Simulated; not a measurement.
Starting cell, hypothetical Al2O3 (space group Amm2):

```
CELL_PARAMETERS angstrom
      2.82268     0.00000     0.00000
      0.00000     2.66302     4.15238
      0.00000    -2.66302     4.15238
ATOMIC_POSITIONS crystal
  Al 0.00000 0.08826 0.08826
  Al 0.50000 0.74318 0.74318
  O  0.50000 0.35281 0.90522
  O  0.50000 0.90522 0.35281
  O  0.00000 0.86902 0.86902
```

A phonon eigenvector at Γ is frozen into this cell: atom i moves by Q times the vector below, so Q is the largest atomic displacement, in Å. The cell is held.

```
atom      x       y       z
----  -----  ------  ------
Al1   0.000  -0.327   0.000
Al2   0.000  -0.367   0.000
O3    0.000   0.085  -0.532
O4    0.000   0.085   0.532
O5    0.000   1.000   0.000
```

The numbers are results of PBEsol (plane waves to 420 eV, PAW, scalar-relativistic), not measurements. k mesh 12×8×8 (Γ-centred), Fermi-Dirac smearing 0.05 eV. Energies are smeared free energies. Al2O3 was placed on the given prototype; in this space group it isn't among the measured cells at hand, so it is a hypothetical phase, unless it forms under other conditions; the measured ambient cells at hand have space group No. 167. Al2O3 was relaxed with its symmetry unable to fall. The relaxation of Al2O3 began in Cc and ended in this group. The zero of ΔE is the undisplaced structure.

Successive frames, forces in eV/Å:

```
frame         ΔE (eV/cell)                 F on Al1                F on Al2                 F on O3                F on O4                 F on O5
------------  ------------  -----------------------  ----------------------  ----------------------  ---------------------  ----------------------
Q = -0.187 Å         0.311  (0.000, -0.913, -0.110)  (0.000, -1.068, 0.215)  (0.000, 0.121, -0.879)  (0.000, 0.136, 0.894)  (0.000, 1.724, -0.119)
Q = -0.140 Å         0.174  (0.000, -0.684, -0.064)  (0.000, -0.787, 0.126)  (0.000, 0.096, -0.658)  (0.000, 0.104, 0.666)  (0.000, 1.270, -0.070)
Q = -0.093 Å         0.077  (0.000, -0.455, -0.029)  (0.000, -0.517, 0.057)  (0.000, 0.067, -0.438)  (0.000, 0.070, 0.442)  (0.000, 0.835, -0.032)
```

Q: What are the energy and the forces in the next frame, Q = -0.047 Å?

A: ΔE (eV/cell) = 0.019.

| atom | Fx | Fy | Fz |
|---|---|---|---|
| Al1 | 0.000 | -0.228 | -0.007 |
| Al2 | 0.000 | -0.256 | 0.014 |
| O3 | 0.000 | 0.034 | -0.219 |
| O4 | 0.000 | 0.035 | 0.220 |
| O5 | 0.000 | 0.414 | -0.008 |

(A displaced cell: forces are minus the slopes of the energy, force constants its curvatures, and phonons follow from these.)
